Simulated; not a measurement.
Cd₂SnO₄:
```cif
data_Cd4O8Sn2
_chemical_formula_sum 'Cd4 Sn2 O8'
_space_group_name_H-M_alt 'P 1'
_space_group_IT_number 1
_cell_length_a 5.57059
_cell_length_b 9.92991
_cell_length_c 3.19931
_cell_angle_alpha 90.000
_cell_angle_beta 90.000
_cell_angle_gamma 90.000
loop_
_space_group_symop_operation_xyz
  'x, y, z'
loop_
_atom_site_label
_atom_site_type_symbol
_atom_site_fract_x
_atom_site_fract_y
_atom_site_fract_z
_atom_site_occupancy
Cd1 Cd 0.06037 0.32358 0.50000 1
Cd2 Cd 0.93963 0.67642 0.50000 1
Cd3 Cd 0.56037 0.17642 0.50000 1
Cd4 Cd 0.43963 0.82358 0.50000 1
Sn1 Sn 0.00000 0.00000 0.00000 1
Sn2 Sn 0.50000 0.50000 0.00000 1
O1 O 0.13494 0.80678 0.00000 1
O2 O 0.86506 0.19322 0.00000 1
O3 O 0.63494 0.69322 0.00000 1
O4 O 0.36506 0.30678 0.00000 1
O5 O 0.26296 0.53913 0.50000 1
O6 O 0.73704 0.46087 0.50000 1
O7 O 0.76296 0.96087 0.50000 1
O8 O 0.23704 0.03913 0.50000 1
```

This is the PBEsol-relaxed structure.

Task: All from PBEsol (plane waves, PAW), unless another level is named. Predict the Bader charges.

Result: Cd +1.21, Sn +2.35, O -1.21 to -1.17 e.

Space group Pbam. The workflow started from a Materials Project entry (that database holds measured and hypothetical structures alike); the Crystallography Open Database files this formula in space group No. 55, but the cells were not matched. Whether it is the stable phase at ambient conditions was not checked. The cell was relaxed with PBEsol under the symmetry of its start; its stability against distortions is not shown here. Scalar-relativistic: spin–orbit coupling is off unless named, which matters more the heavier the elements.

Potentials: the later of the program's two PAW sets.
